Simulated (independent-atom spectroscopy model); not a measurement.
Calculated by the mixture rule from the Elam, Ravel and Sieber tables (narrow beam). Densities come from database cells, mostly DFT-relaxed, and some compounds are hypothetical. Photon energy 661.7 keV.

Problem. Order these materials by narrow-beam half-value layer (mm), smallest first.
A. PrCo₄B (8.235 g/cm³)
B. CeNd₃Si₈ (5.404 g/cm³)
C. Li₃NbCo₄O₈ (5.052 g/cm³)
D. CeIn₇Pt₂ (9.363 g/cm³)
E. La₂NiO₄ (6.981 g/cm³)

Solution. D (8.75), A (11.1), E (12.7), B (15.9), C (18.6).
